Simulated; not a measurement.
# TiAl: relaxation

Input:

```yaml
crystal:
  lattice:
    - [3.09536, 0.0, 0.0]
    - [0.0, 3.09536, 0.0]
    - [0.0, 0.0, 3.09536]
  atoms:
    - { symbol: Al, position: [0.0, 0.0, 0.0] }
    - { symbol: Ti, position: [0.5, 0.5, 0.5] }
  symmetry: { tolerance: 0.0003 }
kpoints:
  mp_grid: { grid: [11, 11, 11], shift: [0, 0, 0] }
magnetization:
  spin_polarized: false
scf:
  occupations: { method: fermi_dirac }
  lower_state_search: "off"
hamiltonian:
  pseudopotentials: { kind: paw }
  xc: r2scan
basis:
  ecutwfc: 500
  fft_grid_basis: typed
relax:
  max_steps: 40
  cell: { p_target: 0.0 }
  f_tol: 0.03
output:
  forces: true
  stress: true
  eigenvalues: true
  bader: true
  populations: true
  elf: true
  write_potential: true
  volumetric_format: npy
  dos:
    e_range: [-12, 8]
    de: 0.05
    projected: { site_lists: { Al: [Al], Ti: [Ti] } }
  write_density: true
checkpoint:
  read: saved_state
```

Launch command:

```bash
dft run input.yaml --threads 2 --pin off --max-ram 2560MiB --backend cpu --events-out ev --progress --plain --runs-dir out
```

Origin of the cell: a known structure type with other elements, at an estimated volume, so it need not be a known compound.

The smearing width isn't typed, so it takes its default of 0.1 eV.

The saved state is a converged single point of the same cell.

Excerpt of the output:

```
SCF iter   1: F=-3045.367294 eV  HF=-3045.367850 eV  Δρ=1.01e-3  dr2=3.94e-5  dr2_τ=4.94e-3
SCF iter   2: F=-3045.367409 eV  HF=-3045.367323 eV  Δρ=5.07e-4  dr2=1.87e-5  dr2_τ=3.06e-5
SCF iter   3: F=-3045.367416 eV  HF=-3045.367380 eV  Δρ=3.09e-4  dr2=4.09e-6  dr2_τ=1.12e-5
SCF iter   4: F=-3045.367418 eV  HF=-3045.367412 eV  Δρ=1.18e-4  dr2=3.33e-7  dr2_τ=1.92e-6
SCF iter   5: F=-3045.367418 eV  HF=-3045.367417 eV  Δρ=3.50e-5  dr2=4.01e-8  dr2_τ=1.51e-7
SCF iter   6: F=-3045.367418 eV  HF=-3045.367418 eV  Δρ=6.97e-6  dr2=2.85e-9  dr2_τ=4.37e-9
relax step   1: F+E_penalty+E_count = -3045.367418 eV  Δ(F+E_penalty+E_count) = +0.000e0 eV  max|allowed force component| = 0.0 eV/Å  Δτ_max = 0.0000 Å  P = +10.268 GPa  Ω = 29.657 Å³  (6 SCF […]
relax step   2: F+E_penalty+E_count = -3045.431127 eV  Δ(F+E_penalty+E_count) = -6.371e-2 eV  max|allowed force component| = 0.0 eV/Å  Δτ_max = 0.0000 Å  P = -2.233 GPa  Ω = 32.569 Å³  energy […]
relax step   3: F+E_penalty+E_count = -3045.435661 eV  Δ(F+E_penalty+E_count) = -4.534e-3 eV  max|allowed force component| = 0.0 eV/Å  Δτ_max = 0.0000 Å  P = -0.239 GPa  Ω = 32.008 Å³  energy […]
relax step   4: F+E_penalty+E_count = -3045.435727 eV  Δ(F+E_penalty+E_count) = -6.608e-5 eV  max|allowed force component| = 0.0 eV/Å  Δτ_max = 0.0000 Å  P = +0.006 GPa  Ω = 31.942 Å³  energy […]
relax step   5: F+E_penalty+E_count = -3045.436470 eV  Δ(F+E_penalty+E_count) = -7.427e-4 eV  max|allowed force component| = 0.0 eV/Å  Δτ_max = 0.0000 Å  P = +0.019 GPa  Ω = 31.942 Å³  stress off target by 1.88e-2 GPa […]
SCF 5 converged in 6 iterations: F = -3045.436470 eV  dr2 = 8.03e-13
basis re-selected at this cell: Δ(F+E_penalty+E_count) = -7.427e-4 eV, ΔP = +0.012 GPa vs the last step (what re-selecting the basis moved, of the pressure what is left beyond the Pulay corre […]
SCF converged after 6 iterations
Free energy (F): -3045.436470 eV
Harris-Foulkes:  -3045.436470 eV  (|F-HF|=9.09e-13)
Internal energy: -3045.373326 eV  (E = F + TS)
E sigma→0 (E₀):  -3045.404898 eV
Entropy (-TS):   -0.063144 eV (-31.572 meV/atom)
Fermi energy:    11.591457 eV
--- Per-component energies (eV) ---
  E_band       = -175.144750
  E_kinetic    = 297.127073
  E_local      = -1015.147350  (includes V_loc(G=0)·N_el)
  E_nonlocal   = 18.034818
  E_hartree    = 431.867774
  E_xc         = -130.290225
  E_vxc        = -164.738515  (∫ρ·V_xc dr)
  E_paw        = -1530.568455  (= ΣΔE_a)
  E_vpaw       = -184.474381  (= ΣTr[D̂ρ^β])
  E_aug_tail   = 0.000093  (compensation charges beyond the density's cutoff)
  E_vtau       = 10.317990  (kinetic-family band-sum trace: ∫τ·v_τ [+ j·A + Jᵃ·Aᵃ] dr)
  E_ewald      = -1116.083489
  E_core_change = -0.313565  (= ΣΔE_core)
  E_smearing   = -0.063144  (= −TS)
  Σ components = -3045.436470   (vs F -3045.436470, Δ=0.00e0)
--- Forces (eV/Å), atoms counted from 1 ---
  atom   1  Al    -0.000000    -0.000000     0.000000
  atom   2  Ti     0.000000    -0.000000     0.000000
  max |Σ_I F_I| component: 0.0 eV/Å
--- Stress (GPa, compression-positive) ---
        0.018774      -0.000000       0.000000
       -0.000000       0.018774      -0.000000
        0.000000      -0.000000       0.018774
  P = ⅓ Tr σ = 0.0188 GPa (0.188 kbar)
--- Relaxed structure (4 steps of the walk, 4 accepted, 1 SCFs on fresh bases) ---
  F+E_penalty+E_count = -3045.436470 eV   max|allowed force component| = 0.0 eV/Å   (the final SCF, on the basis selected at the relaxed cell)
  cell:  # Å, volume = 31.9420 Å³
    - [3.172884, 0.0, 0.0]
    - [0.0, 3.172884, 0.0]
    - [0.0, 0.0, 3.172884]
  atoms:
    - { symbol: Al, position: [0.0, 0.0, 0.0] }
    - { symbol: Ti, position: [0.500000, 0.500000, 0.500000] }
--- Löwdin populations: 2 sites ---
  site symbol       q [e]
     0     Al      3.4056
     1     Ti     11.4862
  spilling = 0.007214 (of n_electrons = 15.000000)
--- Bader charges: 2 sites ---
  site symbol  charge [e]  shift [e]
     0     Al     -0.7212     0.0030
     1     Ti      0.7212     0.0030
  estimated error of the sums over rays = 4.7e-4 e
```

Before:

Space group Pm-3m (No. 221); the run's cell has a = 3.095 Å, b = 3.095 Å, c = 3.095 Å, α = 90.00°, β = 90.00°, γ = 90.00°. Shortest distances: Al–Ti 2.68 Å, Al–Al 3.10 Å, Ti–Ti 3.10 Å.

The relaxed structure.

Space group Pm-3m (No. 221); the run's cell has a = 3.173 Å, b = 3.173 Å, c = 3.173 Å, α = 90.00°, β = 90.00°, γ = 90.00°. Shortest distances: Al–Ti 2.75 Å, Al–Al 3.17 Å, Ti–Ti 3.17 Å.

* Free energy lowered by: 34.5 meV/atom
* Volume change: 7.70 %
* Final pressure: 0.02 GPa
* Relaxation steps listed: 5
* Formation energy (elements under the same functional, gases as molecules, uncorrected): -0.312 eV/atom

Caveats: no moments, though an odd count or open d shells may carry them; the relaxation held the start's symmetry, so the end may be a saddle point.

The run took 15 s on 2 threads of Arm Neoverse V1 (shared host), peak memory 0.39 GiB, from a saved density.
